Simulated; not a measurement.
Relaxed candidate structures of ScAlCO:

A. C2/m (No. 12), mS16; a = 12.0707 Å, b = 3.2327 Å, c = 4.8152 Å, α = 90.00°, β = 91.66°, γ = 90.00°; Al 4i (0.086, 0.000, 0.189); C 4i (0.177, 0.500, 0.251); O 4i (0.063, 0.000, 0.790); Sc 4i (0.317, 0.000, 0.267); non-magnetic

B. Pmmn, origin choice 1 (No. 59), oP8; a = 3.232 Å, b = 4.950 Å, c = 6.421 Å, α = β = γ = 90.00°; Al 2a (0.000, 0.000, 0.823); C 2b (0.000, 0.500, 0.365); O 2a (0.000, 0.000, 0.088); Sc 2a (0.000, 0.000, 0.391); non-magnetic

C. P6₃mc (No. 186), hP8; a = b = 3.244 Å, c = 10.178 Å, α = β = 90.00°, γ = 120.00°; Sc 2b (0.333, 0.667, 0.305); Al 2a (0.000, 0.000, 0.021); C 2b (0.667, 0.333, 0.443); O 2a (0.000, 0.000, 0.198); non-magnetic

### Question
Rank these by energy per atom (lowest first), as r2SCAN (plane waves to 500 eV, PAW, scalar-relativistic) gives it.

### Answer
C (reference, the lowest of the structures calculated here), A (+0.099 eV/atom), B (+0.498 eV/atom)

### Question
Give each candidate's band gap.

### Answer
No candidate is metallic. A: 1.36 eV (no spin-orbit coupling); B: 0.51 eV (no spin-orbit coupling); C: 1.51 eV (no spin-orbit coupling).

Probably no minimum, since a slightly shaken restart fell lower: Pmmn, oP8, non-magnetic (by 0.40 eV/atom, to C2/m).  1 generated cell of layers, chains or molecules, poorly bound without dispersion, is left out. Each run could gain symmetry but not lose that of its start, so entries can be saddle points. From databases, or of a type measured for this composition: P6₃mc, hP8, non-magnetic; the others are generated cells (placed on structure types, drawn at random, substituted or restacked) that were not matched to a known phase here. Each structure is listed in the lowest spin state found for it. Static energies at zero pressure. No spin polarisation in the result.
